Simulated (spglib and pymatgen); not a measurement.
Space group P6₃/mmc (No. 194); a = 4.903 Å, b = 4.903 Å, c = 7.811 Å, α = 90.00°, β = 90.00°, γ = 120.00°

```csv
atom,site,symmetry,x,y,z
Ca,2b,-6m2,0.0000,0.0000,0.2500
In,4f,3m.,0.6667,0.3333,0.0495
```

Problem. How many optical modes are there at Γ, of which symmetry, and which show in IR and Raman spectra?

Solution. Point group 6/mmm, 6 atoms in the primitive cell, 18 modes. Γ = A1g + 2B1g + E1g + 2E2g + 2A2u + B2u + 2E1u + E2u. Acoustic: A2u + E1u. IR active: A2u + E1u. Raman active: A1g + E1g + 2E2g. Silent: 2B1g + B2u + E2u. (Labels as in phonopy's character tables, standard setting.)

Problem. State what symmetry allows for the dielectric, piezoelectric and elastic tensors.

Solution. 
- Point group = 6/mmm
- Centre of inversion = yes
- Chiral (Sohncke) group = no
- Spontaneous polarisation = forbidden
- Dielectric tensor = 2 independent; non-zero ε11, ε22, ε33
- Piezoelectric tensor = all zero
- Elastic tensor = 5 independent; non-zero C11, C12, C13, C22, C23, C33, C44, C55, C66

(Cartesian frame: a along x, b in the xy plane; Voigt indices.)

The structure is the DFT-relaxed one (GGA, GGA+U or r2SCAN) of Materials Project entry mp-21068. Worked out with spglib and pymatgen to 0.01 Å.
